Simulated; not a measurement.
# PaTl in the CuAu-type structure

Level of theory: DFT, PBE, scalar-relativistic, collinear spin; plane waves to 420 eV with PAW datasets, Γ-centred 10×10×8 mesh, 0.05 eV Gaussian smearing. The datasets are the program's generated set soft_2.

```
CELL_PARAMETERS angstrom
3.28683 0.00000 0.00000
0.00000 3.28683 0.00000
0.00000 0.00000 4.79931
ATOMIC_POSITIONS crystal
Pa 0.00000 0.00000 0.00000
Tl 0.50000 0.50000 0.50000
```

The cell came from substitution into a structure type; no database entry of this phase was matched, which doesn't show that none exists.

Magnetic state: ferromagnetic, site spin moments Pa 0.27 μB.

The cell has space group P4/mmm (read at 0.01 Å). In it the stress is -0.04, -0.04, 0.07, 0.00, 0.00, 0.00 GPa, so the shape isn't fully relaxed, and the largest force component 0.000 eV/Å. Each change below starts from this cell, without further relaxation. Stress is in GPa, positive in compression, in the order xx, yy, zz, yz, xz, xy; energies are counted from the cell above and are free energies with the smearing's entropy, which match forces and stress in a metal.

Question: What happens when atom 2 (Tl) is moved by 0.20 Å along z?

Answer: The energy changes by 128.1 meV per cell, and the force on it along the shift is -1.292 eV/Å (−F/u = 6.46 eV/Å²). Stress: 1.25, 1.25, 1.55, 0.00, 0.00, 0.00. Spin moments: Pa 0.25 μB.
```
atom  Fx (eV/Å)     Fy      Fz
 Pa1      0.000  0.000   1.292
 Tl2      0.000  0.000  -1.292
```
In a harmonic crystal the energy would rise by −½F·u = ½ × 6.46 × 0.20² eV = 129.2 meV, which matches.

Question: One atom was moved along a Cartesian axis, and these forces appeared. Which atom, and about how far?
```tsv
atom	Fx (eV/Å)	Fy	Fz
Pa1	0.000	-0.434	0.000
Tl2	0.000	0.434	0.000
```

Answer: Atom 1 (Pa) is moved by 0.20 Å along y; the energy changes by 42.9 meV per cell. Moving the other atom the opposite way is the same thing.

Question: A single strain component, atoms carried along, gave the stress 0.08, 0.03, 0.23, 0.00, -2.02, 0.00. Which component, and about how large?

Answer: An engineering strain of 3 % in xz; the energy changes by 9.8 meV per cell.

Question: What stress follows from an engineering strain of 1 % in xz, atoms carried along?

Answer: -0.02, -0.03, 0.09, 0.00, -0.67, 0.00 GPa; the energy changes by 1.1 meV per cell.
The change of the stress over the strain gives a clamped-atom stiffness of about 67 GPa for this component.
In a harmonic crystal the energy would rise by V(½Cε² − σ₀ε), with σ₀ the stress of the unstrained cell, = 1.1 meV, which matches.

These numbers lack spin–orbit coupling. The run wasn't fully tested for a lower electronic state. Site moments are of spin, integrated over atomic spheres.

Timing: 5 timed runs behind this (inputs of 2 atoms) needed 34 to 65 s of wall time each (median 64 s), on 2 threads (processor not recorded). The program was a development build.
